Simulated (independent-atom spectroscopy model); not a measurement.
Simulated: specular X-ray reflectivity by Parratt recursion with Névot-Croce roughness and Henke factors; no beam divergence or background; θ is the grazing angle of incidence, not 2θ. Photon energy 8047.8 eV (λ = 1.5406 Å).

Question: A film of Fe lies on Si (density 2.33 g/cm³, roughness 0.86 nm). What thickness, density and surface roughness give this curve?

```
θ (°)  log₁₀ R
  0.1    -0.03
 0.15    -0.05
  0.2    -0.07
 0.25    -0.12
  0.3    -0.19
 0.35    -0.31
  0.4    -0.54
 0.45    -0.94
  0.5    -1.59
 0.55    -2.13
  0.6    -1.91
 0.65    -1.81
  0.7    -1.89
 0.75    -2.12
  0.8    -2.48
 0.85    -2.89
  0.9    -2.97
 0.95    -2.81
    1    -2.73
 1.05    -2.77
  1.1    -2.91
 1.15    -3.13
  1.2    -3.37
 1.25    -3.50
  1.3    -3.46
 1.35    -3.41
  1.4    -3.41
 1.45    -3.48
  1.5    -3.60
 1.55    -3.74
  1.6    -3.85
 1.65    -3.90
  1.7    -3.90
 1.75    -3.91
  1.8    -3.94
 1.85    -4.00
  1.9    -4.08
 1.95    -4.16
    2    -4.22
 2.05    -4.26
  2.1    -4.28
 2.15    -4.31
  2.2    -4.36
 2.25    -4.40
  2.3    -4.46
 2.35    -4.51
  2.4    -4.55
 2.45    -4.59
  2.5    -4.62
 2.55    -4.66
```

Answer: The curve was made with thickness 11.2 nm, density 7.24 g/cm³ and roughness 0.14 nm. In a fit the fringe spacing fixes the thickness, the fringe contrast, and the critical angle where the film's is the higher one, the density, and the decay at high angle the roughness. Three successive clear minima on this grid, from 0.55° to 1.25°, give λ/(2Δsin θ) ≈ 13 nm without a refraction correction.
